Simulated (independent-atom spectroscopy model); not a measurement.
**ReH₈Br₆N₂: photoelectron survey**

Material: ReH₈Br₆N₂, density 4.08 g/cm³ (from a DFT-relaxed cell). Simulated survey. Each area is atoms × Dirac-Hartree-Slater cross section × dipole angular factor (unpolarised light) × TPP-2M mean free path, with flat transmission and tabulated elemental binding energies, so there are no chemical shifts. The TPP-2M gap parameter is set to 0, which shortens the paths if the solid is an insulator. Listed are full shells bound by more than 14 eV, with kinetic energy above 150 eV and area above 1 % of the strongest (a doublet is listed only if both partners pass the cuts on binding and kinetic energy, and then whole if its stronger partner passes 1 %); Auger lines and the 2s levels of N, O and F are left out, and shallow levels are bands in real solids.

Conditions: photon energy 1486.7 eV, 54.7° between source and analyser.

| binding energy (eV) | assignment | relative intensity |
| --- | --- | --- |
| 27.0 | Br 4s | 6.1 |
| 34.6 | Re 5p3/2 | 4.7 |
| 40.5 | Re 4f7/2 | 33.4 |
| 42.9 | Re 4f5/2 | 26.2 |
| 45.6 | Re 5p1/2 | 2.1 |
| 69.0 | Br 3d5/2 | 53.8 |
| 70.0 | Br 3d3/2 | 36.9 |
| 83.0 | Re 5s | 2.1 |
| 182.0 | Br 3p3/2 | 100.0 |
| 189.0 | Br 3p1/2 | 51.6 |
| 257.0 | Br 3s | 44.7 |
| 260.5 | Re 4d5/2 | 48.2 |
| 273.9 | Re 4d3/2 | 33.0 |
| 401.6 | N 1s | 15.7 |
| 446.8 | Re 4p3/2 | 22.6 |
| 518.7 | Re 4p1/2 | 8.5 |
| 625.4 | Re 4s | 6.9 |

**Question.** How do the shares of the listed intensity compare with the atomic fractions?

**Answer.** Br: 59.0 % of the intensity, 35.3 % of the atoms; Re: 37.8 % of the intensity, 5.9 % of the atoms; N: 3.2 % of the intensity, 11.8 % of the atoms. Subshell cross sections and mean free paths differ from peak to peak. No peak is listed for H (not excited, outside the range or under the cut).
